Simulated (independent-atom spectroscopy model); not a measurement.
# Zr₂Ni₁₂P₇: microprobe k-ratios

Material: Zr₂Ni₁₂P₇, density 7.431 g/cm³ (from a DFT-relaxed cell). k-ratios are calculated against notional pure-element standards by Monte Carlo with 8000 tracks; absorption is included, secondary fluorescence is not, and H to Be give no line.

Beam 15 keV at normal incidence, take-off angle 52.5°.

| line | mass share (%) | k-ratio | k / mass fraction | escaping fraction | mean depth (nm) |
| --- | --- | --- | --- | --- | --- |
| Zr Lα | 16.5 | 0.132 | 0.80 | 0.76 | 220 |
| Ni Kα | 63.8 | 0.638 | 1.00 | 0.99 | 150 |
| P Kα | 19.7 | 0.167 | 0.85 | 0.75 | 220 |

Run: 0.62 s of CPU time on 1 thread of Intel(R) Xeon(R) Processor @ 2.60GHz (shared host), peak memory 0.87 GiB. The time includes the standards where they had not yet been cached.
